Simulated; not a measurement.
Total density of states per atom from PBEsol (plane waves, PAW), in 0.25 eV bins, energy from the valence-band maximum:

```
E (eV)  states/eV/atom
------  --------------
-7.86             0.29
-7.61             0.26
-7.36             0.15
-7.11             0.32
-6.86             0.21
-6.61             0.10
-6.36             0.06
-6.11             0.07
-5.86             0.16
-5.61             0.24
-5.36             0.80
-5.11             0.16
-4.86             0.38
-4.61             0.42
-4.36             0.36
-4.11             0.00
-3.86             0.00
-3.61             0.00
-3.36             0.00
-3.11             0.41
-2.86             0.10
-2.61             0.64
-2.36             0.66
-2.11             0.79
-1.86             0.70
-1.61             0.73
-1.36             0.64
-1.11             0.53
-0.86             0.63
-0.61             0.81
-0.36             0.97
-0.11             0.40
0.14              0.00
0.39              0.00
0.64              0.00
0.89              0.01
1.14              0.06
1.39              0.12
1.64              0.24
1.89              0.33
2.14              0.43
2.39              0.44
2.64              0.54
2.89              0.60
3.14              0.60
3.39              0.66
3.64              0.64
3.89              0.72
4.14              0.67
4.39              0.66
4.64              0.75
4.89              0.57
5.14              0.62
```

Q: Pick the material that matches.
(A) Ge, Fd-3m (Ge on 8b, Ge on 32e, Ge on 96g)
(B) Si3N4, Fd-3m (Si on 16c, Si on 8b, N on 32e)
(C) TaGe2, P6/mmm (Ta on 1a, Ge on 2d)
(D) ZnCu, Fd-3m (Cu on 8b, Zn on 8a)

A: A, Ge, Fd-3m (Ge on 8b, Ge on 32e, Ge on 96g). Top 1 eV of the valence band: Ge 4p 96 %. Bottom 1 eV of the conduction band: Ge 4p 51 %, Ge 4s 42 %, outside the projected shells 7 %. Projections are on Löwdin-orthogonalised atomic valence shells; empty p or d shells of many metals are not among them.

The first step of the workflow began from a Materials Project structure, measured or hypothetical. Its sites differ from those of the usual phase in this space group: another stacking or structure type. The PBEsol relaxation kept the symmetry of its start; its stability against distortions is not shown here. Spin–orbit coupling is left out wherever it is not named.

Potentials: the earlier of the program's two PAW sets. The files were generated under PBE; for other functionals the program regenerates the frozen cores, and for LDA and PBEsol the local potential too.
